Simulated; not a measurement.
The relaxed structure here is a generated cell of NiSb: the first start was made by placing the elements on the sites of a structure type, and the end was not matched to a known phase here, so it may be hypothetical.

One starting cell of NiSb (a generated cell, NiSb built in the AFLOW prototype AB_tP4_131_c_e (B17, as in PtS)) was relaxed twice with the program (plane waves, PAW, scalar-relativistic): with PBEsol at 420 eV and with PBE at 420 eV. The PBEsol result:

```cif
data_Ni2Sb2
_chemical_formula_sum 'Ni2 Sb2'
_space_group_name_H-M_alt 'P 1'
_space_group_IT_number 1
_cell_length_a 3.13374
_cell_length_b 3.13374
_cell_length_c 7.70498
_cell_angle_alpha 90.000
_cell_angle_beta 90.000
_cell_angle_gamma 90.000
loop_
_space_group_symop_operation_xyz
  'x, y, z'
loop_
_atom_site_label
_atom_site_type_symbol
_atom_site_fract_x
_atom_site_fract_y
_atom_site_fract_z
_atom_site_occupancy
Ni1 Ni 0.00000 0.50000 0.00000 1
Ni2 Ni 0.50000 0.00000 0.50000 1
Sb1 Sb 0.00000 0.00000 0.25000 1
Sb2 Sb 0.00000 0.00000 0.75000 1
```

| quantity | PBEsol | PBE |
|---|---|---|
| space group | P4₂/mmc | P4₂/mmc |
| volume (Å³/atom) | 18.92 | (withheld) |
| a (Å) | 3.134 | (withheld) |
| c (Å) | 7.705 | (withheld) |
| gap (eV, no spin-orbit coupling) | 0.00 | (withheld) |

**Question.** Fill in the PBE column.

**Answer.** 
- volume (Å³/atom), PBE: 20.00
- a (Å), PBE: 3.210
- c (Å), PBE: 7.763
- gap (eV, no spin-orbit coupling), PBE: 0.00

Both levels end in the same structure; PBE's volume is 5.7 % larger. Neither column is exact.

No spin polarisation in the result. A magnetic state may lie lower.

The run could not lose the symmetry of its start: the end is stationary, and may be a saddle point rather than a minimum.

All atoms sit on sites fixed by symmetry, so only the cell could relax.

The program is a quantum-chemistry and plane-wave code.
